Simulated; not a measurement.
Computed with an electronic-structure code (plane waves, PAW, 600 eV cutoff): PBEsol, scalar-relativistic, no spin polarisation, 8×8×6 k-mesh, Gaussian smearing of 0.05 eV; PAW files: the program's generated set soft_2.

A crystal of composition XO, relaxed at this level of theory, gives this pattern between 10° and 80°.

Cu Kα1 powder pattern (kinematic, no thermal factors).
```tsv
2θ (°)	relative intensity
23.64	38
28.82	100
32.84	22
40.86	18
41.56	35
48.37	6
51.36	22
53.95	33
56.18	17
59.70	6
65.63	5
68.12	20
68.84	3
72.25	9
73.92	3
75.36	6
75.83	6
```

Task: Which lattice and cell does the pattern come from?

Result: Hexagonal, space group P6_3/mmc (No. 194), a = 4.342 Å, b = 4.342 Å, c = 5.451 Å, α = 90.00°, β = 90.00°, γ = 120.00°. The line positions fix the lattice at most, not the space group, and lines under 1 % of the strongest aren't listed; this is the group of the computed cell.

The calculation on XO, where X is one element, gave:

```yaml
Band_gap: zero (metallic)
Density_of_states_at_the_Fermi_level: 0.95 states/(eV·atom)
f_electrons_orthogonalised_atomic_orbitals: X 0.53
Formation_energy_from_the_elements_0_K_uncorrected: -2.63 eV/atom
Bulk_modulus_Birch–Murnaghan: 93 GPa
Pressure_derivative_B0′: 4.9
```

Sites: X on 2c, O on 2d.

Task: Which element is X?
A. Th
B. Ra
C. Ac
D. Fr

Result: C. X is Ac, so the compound is AcO.

The structure was built from a prototype; whether the compound forms in it isn't claimed.

Spin–orbit coupling, which matters for such heavy elements, is left out.

Wall time of the runs with 4 atoms in the input, where recorded: PBEsol fixed-volume relaxation (4 runs), 10 to 11 s each; PBEsol single point, 17 s. They ran on 4 threads (processor not recorded). This isn't a like-for-like benchmark. The program was a development build.
